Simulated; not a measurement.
Here is the system:

Ba:
```xyz
1
Lattice="0.0000 3.5755 3.5888 2.5371 0.0000 3.5888 2.5371 3.5755 0.0000" Properties=species:S:1:pos:R:3 pbc="T T T"
Ba     2.5371     3.5755     3.5888
```

This is the r²SCAN-relaxed structure.

Q: All from the unnamed program at the r²SCAN level (PAW), unless another level is named. Estimate the density of states at the Fermi level.

A: 1.1 states/eV per atom (mean over ±0.08 eV).

Q: Next, the gap with spin–orbit coupling?

A: none (metallic).

Space group Fmmm (nearly bcc (W type)). The cell lies within 0.08 Å of space group Im-3m (bcc (W type)), so the lower symmetry may be a remainder of the relaxation. The r²SCAN relaxation kept the symmetry of its start. Scalar-relativistic: spin–orbit coupling is off unless named, which matters more the heavier the elements.

Potentials: the later of the program's two PAW sets.
